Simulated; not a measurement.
BN: computed property card

BN:
```
CELL_PARAMETERS angstrom
      2.50607     0.00000     0.00000
     -1.25304     2.17032     0.00000
      0.00000     0.00000    13.76567
ATOMIC_POSITIONS crystal
  B  0.33333 0.66667 0.12031
  B  0.66667 0.33333 0.62031
  B  0.66667 0.33333 0.87969
  B  0.33333 0.66667 0.37969
  N  0.33333 0.66667 0.62040
  N  0.66667 0.33333 0.12040
  N  0.66667 0.33333 0.37960
  N  0.33333 0.66667 0.87960
```

Space group P6_3/mmc (No. 194); conventional cell a = b = 2.506 Å, c = 13.766 Å, α = β = 90.00°, γ = 120.00°.

Method: PBE+D3(BJ) (plane waves, PAW). Geometry: relaxed at this level of theory. Other levels are named where they apply.

Cell and energy:

```
Quantity                                                       Value
-----------------------------------------------------  -------------
Volume per atom                                              9.36 Å³
Density                                                   2.20 g/cm³
Formation energy from the elements (no fitted shifts)  -1.24 eV/atom
```

Electronic structure:

```
Item                                                                      Result
----------------------------------------  --------------------------------------
Band gap                                                      3.86 eV (indirect)
Valence-band maximum                      on the K–Γ line, 5 % of the way from K
Conduction-band minimum                              at M (3 equivalent valleys)
Smallest direct gap on the standard path                                 4.11 eV
Electron effective mass                    0.25, 0.89, 3.1 mₑ (principal values)
Hole effective mass                         0.62, 3.1, 5.3 mₑ (principal values)
HSE06 gap on the PBE+D3(BJ) cell                                         5.11 eV
```

Mechanics:

```
Item                                   Value
----------------------------------  --------
Bulk modulus (Birch–Murnaghan fit)  25.7 GPa
Pressure derivative B′                  11.8
```

Dielectric response:

```
Property                                                      Value
----------------------------------------  -------------------------
Electronic dielectric constant ε∞ (DFPT)  4.65 (xx = yy), 2.49 (zz)
Born charges (a third of the trace)              B +2.03, N -2.03 e
```

Phonons:

```
Property                                                                     Result
--------------------------------------------------  -------------------------------
Highest zone-centre frequency (without LO–TO term)                       1355 cm^-1
Zone-centre stability                               unstable, softest mode 31i cm⁻¹
Dynamical stability on the path                          unstable, down to 31i cm⁻¹
```

Charges:

```
Item                        Value
-------------  ------------------
Bader charges  B +2.22, N -2.22 e
```

A made-up cell: these elements were put on the sites of a structure type. Its sites differ from those of the usual phase in this space group: another stacking or structure type. The cell was relaxed with PBE+D3(BJ) under the symmetry of its start. The volume moved by 57 % from the start of the relaxation. The references are the lowest solids computed at this level, not always the standard phases (solids in place of the gases).

Potentials: the later of the program's two PAW sets.
